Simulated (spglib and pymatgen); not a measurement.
A powder of ScCuO$_{2}$ is trigonal.

Simulated powder pattern, Mo Kα, λ = 0.71073 Å (kinematic, ideal powder, no thermal factors, no anomalous dispersion; the 18 strongest lines at most, above 1 %, up to 2θ = 45°):

| 2θ (°) | I/Imax (%) |
|---|---|
| 14.35 | 23 |
| 14.82 | 19 |
| 15.40 | 100 |
| 17.50 | 34 |
| 24.20 | 32 |
| 25.48 | 31 |
| 28.25 | 21 |
| 28.94 | 4.0 |
| 29.36 | 18 |
| 29.90 | 13 |
| 31.08 | 6.4 |
| 35.43 | 8.1 |
| 38.40 | 6.7 |
| 38.93 | 8.2 |
| 39.68 | 9.1 |
| 40.60 | 5.0 |
| 44.14 | 7.0 |
| 44.91 | 3.7 |

**Question.** Assign Miller indices and find the cell.

**Answer.** Centring R, a = b = 3.223 Å, c = 17.069 Å, α = β = 90.00°, γ = 120.00°. Lines: 14.35° (0006), 14.82° (1 0 -1 1), 15.40° (0 1 -1 2), 17.50° (1 0 -1 4), 24.20° (0 1 -1 8), 25.48° (1 1 -2 0), 28.25° (1 0 -1 10), 28.94° (0 0 0 12), 29.36° (1 1 -2 6), 29.90° (2 0 -2 2), 31.08° (0 2 -2 4), 35.43° (2 0 -2 8), 38.40° (0 2 -2 10), 38.93° (1 1 -2 12), 39.68° (1 2 -3 2), 40.60° (2 1 -3 4), 44.14° (1 2 -3 8), 44.91° (3 0 -3 0). The structure behind the pattern has space group R-3m, hexagonal axes (No. 166); the lines alone need not fix it.

The structure is the DFT-relaxed one (GGA, GGA+U or r2SCAN) of Materials Project entry mp-4636. Analysis: spglib and pymatgen, 0.01 Å.
